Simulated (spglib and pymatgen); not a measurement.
**Cs₂AgBiBr₆: a form to analyse**

```cif
data_Ag4Bi4Br24Cs8
_chemical_formula_sum 'Cs8 Ag4 Bi4 Br24'
_space_group_name_H-M_alt 'Fm-3m'
_space_group_IT_number 225
_space_group_name_Hall '-F 4 2 3'
_cell_length_a 11.48830
_cell_length_b 11.48830
_cell_length_c 11.48830
_cell_angle_alpha 90.000
_cell_angle_beta 90.000
_cell_angle_gamma 90.000
loop_
_atom_site_label
_atom_site_type_symbol
_atom_site_symmetry_multiplicity
_atom_site_Wyckoff_symbol
_atom_site_fract_x
_atom_site_fract_y
_atom_site_fract_z
_atom_site_occupancy
Cs1 Cs 8 c 0.25000 0.25000 0.25000 1
Ag1 Ag 4 b 0.50000 0.50000 0.50000 1
Bi1 Bi 4 a 0.00000 0.00000 0.00000 1
Br1 Br 24 e 0.00000 0.00000 0.25081 1
```

Question: List the strongest reflections for neutron radiation (λ = 1.5401 Å).

Answer: Simulated powder pattern, neutron, λ = 1.5401 Å (kinematic, ideal powder, no thermal factors, coherent scattering alone; the 30 strongest lines at most, above 1 %, up to 2θ = 90°):

```csv
2θ (°),I/Imax (%),hkl
15.41,25,(200)
21.86,12,(220)
26.85,54,(222)
31.10,96,(400)
34.89,21,(420)
38.34,8.2,(422)
44.57,100,(440)
47.43,15,(442)+(600)
50.17,5.1,(620)
52.80,48,(622)
55.34,46,(444)
57.81,8.8,(640)
60.21,7.7,(642)
64.86,27,(800)
67.11,14,(644)+(820)
69.33,4.7,(822)+(660)
71.51,30,(662)
73.67,92,(840)
75.81,12,(842)
77.92,2.7,(664)
82.10,82,(844)
84.18,6.8,(860)+(10 0 0)
86.25,7.4,(862)+(10 2 0)
88.31,32,(10 2 2)+(666)
```

The structure is the DFT-relaxed one (GGA, GGA+U or r2SCAN) of Materials Project entry mp-1078250. By spglib and pymatgen, symprec 0.01 Å.
